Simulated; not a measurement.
GeO₂ (rutile, P4_2/mnm) at seven volumes, DFT-r²SCAN with PAW potentials, shape and atoms relaxed at each. One row is withheld.

```
V (Å³/atom)  P (GPa)  gap on the k-mesh (eV)
-----------  -------  ----------------------
8.468          29.78                    3.86
8.747          17.98                    3.37
9.026           8.13                    2.91
9.306           0.00                    2.51
9.585          -6.59                    2.17
9.864         -11.77                    1.88
10.143             ?                       ?
```

Q: Fit the shown pressures and predict the withheld one.

A: P = (3/2)B₀(x^(7/2) − x^(5/2))[1 + (3/4)(B′ − 4)(x − 1)] with x = (V₀/V)^(2/3). Least squares on the six rows gives V₀ = 9.308 Å³/atom, B₀ = 241 GPa, B′ = 5.70. At V = 10.143, x = 0.9443 and P = -16.20 GPa. The run itself gave -15.70 GPa.

Q: Do the same for the gap.

A: A parabola in y = ln(V/V₀) gives E_g = 2.51 + (-12.2)y + (22)y² eV; at y = 0.0859 that is 1.62 eV. The run gave 1.66 eV.

Symmetry was held in the r²SCAN relaxation; of distortions, only those at the zone centre were tested, and only at the zero-pressure volume. Under strong compression rutile GeO₂ distorts to the CaCl₂ type, which the held symmetry rules out here. Scalar-relativistic: spin–orbit coupling is off unless named, which matters more the heavier the elements.

Potentials: the later of the program's two PAW sets.
